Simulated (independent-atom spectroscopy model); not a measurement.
# X-ray fluorescence of Bi₂Te₂PbS₂

Material: Bi₂Te₂PbS₂, density 7.373 g/cm³ (from a cell in the Crystallography Open Database). Calculated with the Sherman equation for a thick sample under monochromatic light: primary fluorescence only, ideal detector. Only a fixed set of main lines is modelled (Kα, Kβ; from Sc Lℓ, Lη, Lα, Lβ1-4,6,15, Lγ1-3; from Gd Mα and Mβ, which are rough), and Siegbahn partners within 80 eV are merged at their weighted mean. Lines under 1 keV or 0.3 % are left out.

Conditions: 22.163 keV photons, incidence 45°, take-off 45° from the surface.

```csv
energy (keV),assignment,relative intensity,depth (μm)
2.347,"Pb Mα1,2",1.2,0.94
2.422,"Bi Mα1,2",2.8,1.0
2.444,Pb Mβ,0.76,1.0
2.525,Bi Mβ,1.3,0.82
3.768,"Te Lα1,2",0.44,0.84
9.184,Pb Lℓ,2.0,4.5
9.419,Bi Lℓ,4.6,4.7
10.450,Pb Lα2,4.9,5.7
10.551,Pb Lα1,44.3,5.8
10.731,Bi Lα2,11.2,6.0
10.839,Bi Lα1,100.0,6.1
11.349,Pb Lη,0.87,6.6
11.712,Bi Lη,2.0,6.9
12.142,Pb Lβ6,0.81,7.3
12.307,Pb Lβ4,3.7,7.5
12.480,Bi Lβ6,1.9,7.7
12.614,Pb Lβ1,38.0,7.8
12.620,"Pb Lβ2,15",12.8,7.8
12.691,Bi Lβ4,8.1,7.9
12.794,Pb Lβ3,4.2,8.0
12.976,"Bi Lβ2,15",28.9,8.1
13.024,Bi Lβ1,86.5,8.2
13.211,Bi Lβ3,7.8,7.1
14.765,Pb Lγ1,6.6,6.6
15.097,Pb Lγ2,0.87,6.9
15.216,Pb Lγ3,0.98,6.6
15.248,Bi Lγ1,14.4,6.6
15.582,Bi Lγ2,1.8,6.8
15.709,Bi Lγ3,2.2,6.9
```

The depth is the 1/e sampling depth of each line in this geometry.

No peak is listed for S: its lines are not excited, lie outside the range or fall under the cut.
